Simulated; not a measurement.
# Ra₃Si in the antiAuCu3 structure

The computed numbers are results of PBEsol, scalar-relativistic (no spin polarisation) in a plane-wave PAW code at 600 eV, 6×6×6 k-mesh, Gaussian smearing of 0.05 eV; PAW files: the program's generated set soft_2.

```xyz
4
Lattice="5.5510 0.0000 0.0000 0.0000 5.5510 0.0000 0.0000 0.0000 5.5510" Properties=species:S:1:pos:R:3 pbc="T T T"
Ra    0.0000    2.7755    2.7755
Ra    2.7755    2.7755    0.0000
Ra    2.7755    0.0000    2.7755
Si    0.0000    0.0000    0.0000
```

The cell came from substitution into a structure type; no database entry of this phase was matched, which doesn't show that none exists.

At this volume the pressure is -0.62 GPa; it isn't quite the equilibrium of this level of theory.

The cell has space group Pm-3m (read at 0.01 Å). In it the stress is -0.62, -0.62, -0.62, 0.00, 0.00, 0.00 GPa and the largest force component 0.000 eV/Å. Each change below starts from this cell, without further relaxation. Stress is in GPa, positive in compression, in the order xx, yy, zz, yz, xz, xy; energies are counted from the cell above and are free energies with the smearing's entropy, which match forces and stress in a metal.

Question: What stress follows from an engineering strain of 3 % in yy, atoms carried along?

Answer: -0.85, -1.46, -0.85, 0.00, 0.00, 0.00 GPa; the energy changes by 33.7 meV per cell.
The change of the stress over the strain gives a clamped-atom stiffness of about 28 GPa for this component, a secant value that lies under the elastic constant in tension and over it in compression, by several per cent for each per cent of strain.
In a harmonic crystal the energy would rise by V(½Cε² − σ₀ε), with σ₀ the stress of the unstrained cell, = 33.3 meV, which matches.

1 move too small to change the energy by 0.15 meV is left out.

Spin–orbit coupling, which matters for such heavy elements, is left out.

Cost: of two timed runs behind this (PBEsol single point; inputs of 4 atoms), the shorter took 7.2 s of wall time and the longer 16 s, on 4 threads (processor not recorded). The program was a development build.
